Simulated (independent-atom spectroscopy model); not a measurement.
# Data sheet for YbFe₂Si₂ from an independent-atom model

Density 7.538 g/cm³ (from a DFT-relaxed cell); formula mass 341 g/mol; mass fractions Yb 50.8 %, Fe 32.8 %, Si 16.5 %.

**X-ray optical constants.** With n = 1 − δ + iβ, δ and β are computed by summing Henke factors over the formula unit; they are rough near edges. The attenuation length counts photoabsorption alone, and no critical angle is given where β exceeds 0.3 δ.

```csv
hν (eV),δ,β,attenuation length (μm),critical angle (°)
929.7,1.157e-03,4.602e-04,0.231,–
1690,3.612e-04,1.540e-04,0.379,–
1740,3.490e-04,1.394e-04,0.407,–
2890,1.572e-04,3.361e-05,1.02,1.02
2960,1.503e-04,3.092e-05,1.08,0.993
2984.3,1.480e-04,3.005e-05,1.10,0.986
5414.7,4.507e-05,3.640e-06,5.01,0.544
9251.7,1.504e-05,1.704e-06,6.26,0.314
23300,2.545e-06,7.818e-08,54.2,0.129
```

The total electron density is 2.00 per Å³.

**Photon attenuation.** Mixture-rule values, computed from tabulated elemental coefficients (Elam et al. 2002): photoabsorption, coherent and incoherent scattering.

| hν (keV) | μ/ρ (cm²/g) | half-value layer (mm) | photo (%) | coherent (%) | incoherent (%) |
| --- | --- | --- | --- | --- | --- |
| 8.048 | 181.3 | 0.00507 | 98.2 | 1.8 | 0.0 |
| 14.1 | 95.07 | 0.00967 | 98.0 | 1.9 | 0.1 |
| 20 | 37.72 | 0.0244 | 96.7 | 3.1 | 0.3 |
| 40 | 5.893 | 0.156 | 90.5 | 7.5 | 2.0 |
| 40.8 | 5.590 | 0.164 | 90.2 | 7.7 | 2.1 |
| 59.54 | 2.085 | 0.441 | 82.9 | 11.3 | 5.8 |
| 80 | 3.739 | 0.246 | 92.9 | 3.9 | 3.2 |
| 200 | 0.4172 | 2.20 | 68.4 | 6.8 | 24.8 |
| 616 | 0.08864 | 10.4 | 17.8 | 3.8 | 78.4 |

**Electron mean free paths.** Computed with TPP-2M (inelastic) and free-atom Dirac partial waves (elastic, transport); the effective attenuation length for overlayers is L = λ(1 − 0.738 ω) with albedo ω = λ/(λ + λ_tr). The TPP-2M gap parameter is set to 0, which shortens the paths if the solid is an insulator. Both formulas are extrapolated above 2 keV.

TPP-2M valence count per formula unit: 32; free-electron plasmon energy 24.2 eV.

| energy (eV) | inelastic λ (nm) | elastic (nm) | transport (nm) | albedo | attenuation length (nm) |
| --- | --- | --- | --- | --- | --- |
| 100 | 0.473 | 0.245 | 0.717 | 0.398 | 0.334 |
| 138 | 0.518 | 0.285 | 0.889 | 0.368 | 0.377 |
| 500 | 1.06 | 0.558 | 2.37 | 0.308 | 0.817 |
| 700 | 1.34 | 0.674 | 3.31 | 0.288 | 1.05 |
| 2000 | 2.97 | 1.26 | 11.6 | 0.203 | 2.52 |
| 3000 | 4.10 | 1.63 | 20.2 | 0.169 | 3.59 |
| 5180 | 6.42 | 2.34 | 44.2 | 0.127 | 5.82 |
| 10000 | 11.1 | 3.70 | 119 | 0.086 | 10.4 |
